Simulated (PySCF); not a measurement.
A molecule has these computed properties:

```
Item                                                                                                       Value
----------------------------------------------------------------------------------------------------  ----------
dipole moment (PBE0/def2-TZVPD, PySCF; gas phase, geometry PBE0-D3(BJ)/def2-TZVPD)                        3.03 D
dipole moment (B3LYP/def2-TZVPD, PySCF; gas phase, geometry B3LYP-D3(BJ)/def2-TZVPD)                      3.05 D
mean static polarisability (CAM-B3LYP/def2-TZVPD, PySCF; gas phase, geometry PBE0-D3(BJ)/def2-TZVPD)  52.5 bohr³
mean static polarisability (PBE/def2-TZVPD, PySCF; gas phase, geometry B3LYP-D3(BJ)/def2-TZVPD)       53.3 bohr³
mean static polarisability (B3LYP/def2-TZVPD, PySCF; gas phase, geometry B3LYP-D3(BJ)/def2-TZVPD)     53.7 bohr³
mean static polarisability (M06-2X/def2-TZVPD, PySCF; gas phase, geometry B3LYP-D3(BJ)/def2-TZVPD)    53.2 bohr³
mean static polarisability (PBE0/def2-TZVPD, PySCF; gas phase, geometry PBE0-D3(BJ)/def2-TZVPD)       52.1 bohr³
dipole moment (M06-2X/def2-TZVPD, PySCF; gas phase, geometry B3LYP-D3(BJ)/def2-TZVPD)                     3.52 D
dipole moment (PBE/def2-TZVPD, PySCF; gas phase, geometry B3LYP-D3(BJ)/def2-TZVPD)                        2.87 D
```

Task: To which candidate do these values belong?
A) ClHg (SMILES [Cl][Hg], multiplicity 2)
B) Br2Hg (SMILES [Br][Hg][Br])
C) Cl2Sb (SMILES [Cl][Sb][Cl], multiplicity 2)
D) Cl3Zr (SMILES [Cl][Zr]([Cl])[Cl], multiplicity 2)

Result: A, ClHg (SMILES [Cl][Hg], multiplicity 2). The others differ: Cl2Sb (SMILES [Cl][Sb][Cl], multiplicity 2) has mean static polarisability 73.9 bohr³ (PBE/def2-TZVPD, PySCF; gas phase, geometry B3LYP-D3(BJ)/def2-TZVP) and dipole moment 2.46 D (PBE/def2-TZVPD, PySCF; gas phase, geometry B3LYP-D3(BJ)/def2-TZVP); Br2Hg (SMILES [Br][Hg][Br]) has dipole moment 0.00 D (B3LYP/def2-TZVPD, PySCF; gas phase, geometry ωB97X-D3(BJ)/def2-SVP) and dipole moment 0.00 D (PBE0/def2-TZVPD, PySCF; gas phase, geometry B3LYP-D3(BJ)/def2-SVP); Cl3Zr (SMILES [Cl][Zr]([Cl])[Cl], multiplicity 2) has dipole moment 0.00 D (PBE/def2-TZVPD, PySCF; gas phase, geometry r2SCAN-D4/def2-SVP) and dipole moment 0.00 D (M06-2X/def2-TZVPD, PySCF; gas phase, geometry r2SCAN-D4/def2-SVP).
